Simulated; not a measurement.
Li2Se (anti-fluorite, space group No. 225) at seven volumes, LDA (plane waves, PAW), scaled uniformly. One row is withheld.

```
V (Å³/atom)  P (GPa)  gap on the k-mesh (eV)
-----------  -------  ----------------------
15.174          4.38                    2.64
15.674          2.70                    2.68
16.174          1.25                    2.71
16.674          0.01                    2.74
17.175             ?                       ?
17.675         -1.99                    2.80
18.175         -2.80                    2.82
```

**Question.** Fit the shown pressures and predict the withheld one.

**Answer.** P = (3/2)B₀(x^(7/2) − x^(5/2))[1 + (3/4)(B′ − 4)(x − 1)] with x = (V₀/V)^(2/3). Least squares on the six rows gives V₀ = 16.678 Å³/atom, B₀ = 38.5 GPa, B′ = 3.92. At V = 17.175, x = 0.9806 and P = -1.07 GPa. The run itself gave -1.07 GPa.

**Question.** Do the same for the gap.

**Answer.** A parabola in y = ln(V/V₀) gives E_g = 2.74 + (1.0)y + (-1)y² eV; at y = 0.0294 that is 2.77 eV. The run gave 2.77 eV.

Space group Fm-3m (anti-fluorite). Symmetry was held in the LDA relaxation. Scalar-relativistic: spin–orbit coupling is off unless named, which matters more the heavier the elements.

Potentials: the later of the program's two PAW sets.
